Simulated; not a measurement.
SiRu:
```
CELL_PARAMETERS angstrom
      4.66383     0.00000     0.00000
      0.00000     4.66383     0.00000
      0.00000     0.00000     4.66383
ATOMIC_POSITIONS crystal
  Si 0.16196 0.33804 0.66196
  Si 0.33804 0.66196 0.16196
  Si 0.66196 0.16196 0.33804
  Si 0.83804 0.83804 0.83804
  Ru 0.86927 0.63073 0.36927
  Ru 0.63073 0.36927 0.86927
  Ru 0.36927 0.86927 0.63073
  Ru 0.13073 0.13073 0.13073
```

x, y and z are the axes in which the lattice vectors are written.

Give the high-frequency dielectric tensor and the Born effective charge tensors of the independent atoms from DFPT, DFT-LDA with PAW potentials.


ε∞:
```
48.6  0.00  0.00
0.00  48.6  0.00
0.00  0.00  48.6
```
Z* of atom 1 (Si), rows: field, columns: displacement, in e:
```
 4.34  -0.35  -0.24
 0.24   4.34  -0.35
 0.35   0.24   4.34
```
Z* of atom 5 (Ru), rows: field, columns: displacement, in e:
```
-4.34  -0.62   0.22
-0.22  -4.34  -0.62
 0.62  -0.22  -4.34
```

Space group P2_13. Symmetry was held in the LDA relaxation. No spin polarisation was allowed. Scalar-relativistic: spin–orbit coupling is off unless named, which matters more the heavier the elements.

Potentials: the later of the program's two PAW sets.
